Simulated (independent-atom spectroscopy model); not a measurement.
# Angle-resolved photoemission from 4 nm Sn on GaN

Calculated: angle-resolved photoelectron peak ratio of a uniform film on a substrate, with effective attenuation lengths from TPP-2M inelastic mean free paths (nominal band gaps) corrected for elastic scattering by the single-scattering albedo, Dirac-Hartree-Slater cross sections, magic-angle geometry in the dipole approximation. Angles are from the surface normal. Film Sn (7.24 g/cm³) on GaN (6.15 g/cm³), photon energy 1253.6 eV, peaks Sn 3d5/2 (film) and Ga 3p3/2 (substrate).

Attenuation lengths: 1.42 nm for the film peak in the film, 1.99 nm for the substrate peak in the film and 1.76 nm in the substrate.

The ratio is R = R∞·[1 − exp(−d/(L_f cos θ))]/exp(−d/(L_s cos θ)), with L_f and L_s the first two lengths and R∞ = 5.018 the ratio of the bulk signals, which holds the third.

```
emission angle (°)  film/substrate ratio
                 0                  35.1
                10                  36.4
                20                  40.4
                30                  49.0
                40                  67.3
                45                  84.3
                50                   113
                55                   165
```
